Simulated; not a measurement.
AgPt:
Space group P4/mmm (No. 123); a = 2.7469 Å, b = 2.7469 Å, c = 4.1694 Å, α = 90.00°, β = 90.00°, γ = 90.00°

```
atom  site  symmetry       x       y       z
----  ----  --------  ------  ------  ------
Ag      1a     4/mmm  0.0000  0.0000  0.0000
Pt      1d     4/mmm  0.5000  0.5000  0.5000
```

Relaxed with PBEsol.

Task: Decompose the optical modes at the zone centre into irreducible representations, and say which are infrared and Raman allowed.

Result: Point group 4/mmm: Γ_opt = A2u + Eu. Infrared: A2u, Eu. Raman: none.

Task: Assign frequencies (DFPT, PBEsol (plane waves, PAW)).

Result: Eu 110, A2u 188 cm⁻¹.

The start of the workflow was typed in or built on a structure type; neither database checked (COD, Materials Project) lists it. Whether it is the stable phase at ambient conditions was not checked. Symmetry was held in the PBEsol relaxation; whether a distortion lowers the energy is not shown. The run is not spin-polarised. As this level gives no gap, phonon frequencies hold no LO–TO term and depend on the k-mesh and smearing (Fermi–Dirac, 0.1 eV here). Axis ratios of metals converge slowly with the k-mesh, so a and c are less sure than the volume. Spin–orbit coupling is left out wherever it is not named.

Potentials: the earlier of the program's two PAW sets. The files were generated under PBE; for other functionals the program regenerates the frozen cores, and for LDA and PBEsol the local potential too.
